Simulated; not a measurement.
Starting cell, CaTiO3 (cubic perovskite):

```
CaTiO3
1.0
    3.84096     0.00000     0.00000
    0.00000     3.84096     0.00000
    0.00000     0.00000     3.84096
Ca Ti O
1 1 3
Direct
  0.00000   0.00000   0.00000
  0.50000   0.50000   0.50000
  0.00000   0.50000   0.50000
  0.50000   0.50000   0.00000
  0.50000   0.00000   0.50000
```

Scan: atom 5 (O, nearest neighbour Ti at 1.920 Å; its periodic images, 3.8 Å or more away, move with it) is displaced along Cartesian [111], direction (0.577, 0.577, 0.577) in Cartesian axes, by s. The other atoms stay.

Method: PBEsol (plane waves to 420 eV, PAW, scalar-relativistic). k mesh 7×7×7 (Γ-centred), Fermi-Dirac smearing 0.05 eV. Energies are smeared free energies. CaTiO3 is run without spin polarisation. CaTiO3 was relaxed with its symmetry unable to fall. This is a high-temperature form of CaTiO3. The zero of ΔE is the undisplaced structure.

```json
[
 {"s (Å)": "-0.380", "ΔE (meV/cell)": "535"},
 {"s (Å)": "-0.304", "ΔE (meV/cell)": "335"},
 {"s (Å)": "-0.228", "ΔE (meV/cell)": "withheld"},
 {"s (Å)": "-0.152", "ΔE (meV/cell)": "81"},
 {"s (Å)": "-0.076", "ΔE (meV/cell)": "20"},
 {"s (Å)": "0.000", "ΔE (meV/cell)": "0"},
 {"s (Å)": "0.076", "ΔE (meV/cell)": "20"},
 {"s (Å)": "0.152", "ΔE (meV/cell)": "81"},
 {"s (Å)": "0.228", "ΔE (meV/cell)": "withheld"},
 {"s (Å)": "0.304", "ΔE (meV/cell)": "335"},
 {"s (Å)": "0.380", "ΔE (meV/cell)": "535"}
]
```

Task: Fit an even polynomial form (powers 2, 4) to the given rows and predict ΔE at s = 0.228.

Result: Least squares on the 9 given rows: ΔE = (3478)·s² + (1575)·s⁴, in meV/cell with s in Å; root-mean-square residual 0.1 meV/cell. At 0.228 the fit gives 185 meV/cell; the calculation gives 184 meV/cell, so the interpolation is off by 1 (+0.5 %). The quadratic term alone would give 181 meV/cell.

(A displaced cell: forces are minus the slopes of the energy, force constants its curvatures, and phonons follow from these.)
